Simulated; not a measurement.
YN (rock salt, Fm-3m) at seven volumes, the unnamed program at the PBE level (PAW), scaled uniformly. One row is withheld.

```json
[
 {"V (Å³/atom)": "13.435", "P (GPa)": "18.31"},
 {"V (Å³/atom)": "13.878", "P (GPa)": "11.22"},
 {"V (Å³/atom)": "14.321", "P (GPa)": "5.16"},
 {"V (Å³/atom)": "14.763", "P (GPa)": "-0.01"},
 {"V (Å³/atom)": "15.206", "P (GPa)": "-4.44"},
 {"V (Å³/atom)": "15.649", "P (GPa)": "-8.22"},
 {"V (Å³/atom)": "16.092", "P (GPa)": "?"}
]
```

Problem. Fit the shown pressures and predict the withheld one.

Solution. P = (3/2)B₀(x^(7/2) − x^(5/2))[1 + (3/4)(B′ − 4)(x − 1)] with x = (V₀/V)^(2/3). Least squares on the six rows gives V₀ = 14.762 Å³/atom, B₀ = 159 GPa, B′ = 4.20. At V = 16.092, x = 0.9441 and P = -11.45 GPa. The run itself gave -11.45 GPa.

The PBE relaxation kept the symmetry of its start. The run is not spin-polarised.

Potentials: the earlier of the program's two PAW sets.
